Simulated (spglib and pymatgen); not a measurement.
# CdI2 in P-3m1

Space group P-3m1 (No. 164); a = b = 4.2893 Å, c = 42.9043 Å, α = β = 90.00°, γ = 120.00°

```csv
atom,site,symmetry,x,y,z
Cd,2d,3m.,0.6667,0.3333,0.1658
Cd,1a,-3m.,0.0000,0.0000,0.0000
Cd,2c,3m.,0.0000,0.0000,0.3344
Cd,1b,-3m.,0.0000,0.0000,0.5000
I,2d,3m.,0.3333,0.6667,0.0400
I,2c,3m.,0.0000,0.0000,0.1256
I,2d,3m.,0.3333,0.6667,0.3746
I,2d,3m.,0.3333,0.6667,0.2059
I,2d,3m.,0.6667,0.3333,0.2943
I,2d,3m.,0.6667,0.3333,0.4601
```

Task: Generate every atomic position in the conventional cell.

Result: 18 atoms, in fractional coordinates:

```tsv
atom	x	y	z
Cd	0.3333	0.6667	0.8342
Cd	0.6667	0.3333	0.1658
Cd	0.0000	0.0000	0.0000
Cd	0.0000	0.0000	0.3344
Cd	0.0000	0.0000	0.6656
Cd	0.0000	0.0000	0.5000
I	0.3333	0.6667	0.0400
I	0.6667	0.3333	0.9600
I	0.0000	0.0000	0.1256
I	0.0000	0.0000	0.8744
I	0.3333	0.6667	0.3746
I	0.6667	0.3333	0.6254
I	0.3333	0.6667	0.2059
I	0.6667	0.3333	0.7941
I	0.3333	0.6667	0.7057
I	0.6667	0.3333	0.2943
I	0.3333	0.6667	0.5399
I	0.6667	0.3333	0.4601
```

Structure: Materials Project mp-567442, relaxed with DFT. (spglib and pymatgen; tolerance 0.01 Å.)
